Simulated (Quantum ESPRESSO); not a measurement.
# Electric field gradients in K2Ca(CO3)2

```
CELL_PARAMETERS angstrom
      2.69554     1.55627     5.96890
     -2.69554     1.55627     5.96890
      0.00000    -3.11254     5.96890
ATOMIC_POSITIONS crystal
  K  0.79082 0.79082 0.79082
  K  0.20918 0.20918 0.20918
  Ca 0.00000 0.00000 0.00000
  C  0.41262 0.41262 0.41262
  C  0.58738 0.58738 0.58738
  O  0.72538 0.31013 0.72538
  O  0.27462 0.68987 0.27462
  O  0.72538 0.72538 0.31013
  O  0.27462 0.27462 0.68987
  O  0.31013 0.72538 0.72538
  O  0.68987 0.27462 0.27462
```
The cell comes from the Materials Project (a computed structure). It is K2Ca(CO3)2 in R-3m; whether this form has been observed was not checked. Stability against distortions was not tested. Forces on the atoms reach 0.14 eV/Å at this level.

Computed: field gradients by PBE PAW (JTH datasets; density from pw.x of a modified build of Quantum ESPRESSO, gradients reconstructed from it by a script), 22.5 Ha, k-mesh 5×5×5 through Γ.

| site | site symmetry | Vzz (10²¹ V/m²) | η_Q | ∣C_Q∣ (MHz) |
|---|---|---|---|---|
| K (atoms 1, 2) | 3m | 2.23 | 0.00 | 3.15 (³⁹K) |
| Ca (atom 3) | -3m | under 0.2 | – | under 0.19 (⁴³Ca) |
| C (atoms 4, 5) | 3m | 3.58 | 0.00 | – |
| O (atoms 6, 7, 8, 9, 10, 11) | m | 12.01 | 1.00 | 7.43 (¹⁷O) |

Quadrupole moments taken as inputs (sizes, barn, from the tables of PySCF and pymatgen): ³⁹K 0.0585, ⁴³Ca 0.0408, ¹⁷O 0.0256.

Convention: |Vzz| is the largest principal value, η_Q = (Vxx − Vyy)/Vzz, |C_Q| = |eQVzz/h|. Cores are frozen. Against all-electron runs on small test molecules, this scheme's |Vzz| missed by +10 % on K, +9 % on C, −2 to +6 % on O. Where η passes 0.9 the sign of Vzz means little.
